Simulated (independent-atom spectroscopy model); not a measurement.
Simulated ion backscattering from a thin film (Rutherford cross sections with L'Ecuyer screening, mean atomic weights, no energy loss or resonances); ideal resolution, and atoms about as light as the ion give no peak. Conditions: 2.3 MeV ⁴He ions, scattering angle 150°.

**Question.** Which composition gives this spectrum?

| energy (keV) | relative intensity |
| --- | --- |
| 1035 | 25.7 |
| 1567 | 60.7 |
| 1968 | 100.0 |

In this model the signal per atom, relative to the largest, is 0.0428 for the peak at 1035, 0.202 for the peak at 1567, 1.00 for the peak at 1968.

A. K₂MoF₂
B. K₂Mo₂F₇
C. K₂Mo₃F₁₂
D. K₃MoF₆

**Answer.** D. Assignments: 1035 F, 1567 K, 1968 Mo. Intensity over signal per atom gives F 25.7/0.0428 ≈ 600, K 60.7/0.202 ≈ 300, Mo 100.0/1.00 ≈ 100, in the ratio 6 : 3 : 1.
